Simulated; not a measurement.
ZnO:
```cif
data_OZn
_chemical_formula_sum 'Zn1 O1'
_space_group_name_H-M_alt 'P 1'
_space_group_IT_number 1
_cell_length_a 3.01751
_cell_length_b 3.01751
_cell_length_c 3.01751
_cell_angle_alpha 60.000
_cell_angle_beta 60.000
_cell_angle_gamma 60.000
loop_
_space_group_symop_operation_xyz
  'x, y, z'
loop_
_atom_site_label
_atom_site_type_symbol
_atom_site_fract_x
_atom_site_fract_y
_atom_site_fract_z
_atom_site_occupancy
Zn1 Zn 0.50000 0.50000 0.50000 1
O1 O 0.00000 0.00000 0.00000 1
```

Relaxed with r²SCAN.

Q: Give the optical modes at the zone centre with their infrared and Raman activity from DFPT, plane-wave PAW r²SCAN.

A: Transverse frequencies, without the LO–TO term; a row sums one degenerate level.

| ω (cm⁻¹) | degeneracy | IR ((D/Å)²/amu) | Raman (Å⁴/amu) | activity | symmetry |
|---|---|---|---|---|---|
| 240 | 3 | 31.01 | 0 | IR | T1u |

Q: How high does the top mode go among those that the LO–TO term moves?

A: 544 cm⁻¹ for q along x.

Space group Fm-3m (rock salt). This is a known high-pressure phase of the composition, computed here at zero pressure and temperature. The cell was relaxed with r²SCAN under the symmetry of its start; phonons on a q-mesh show no instability.

Potentials: the later of the program's two PAW sets.
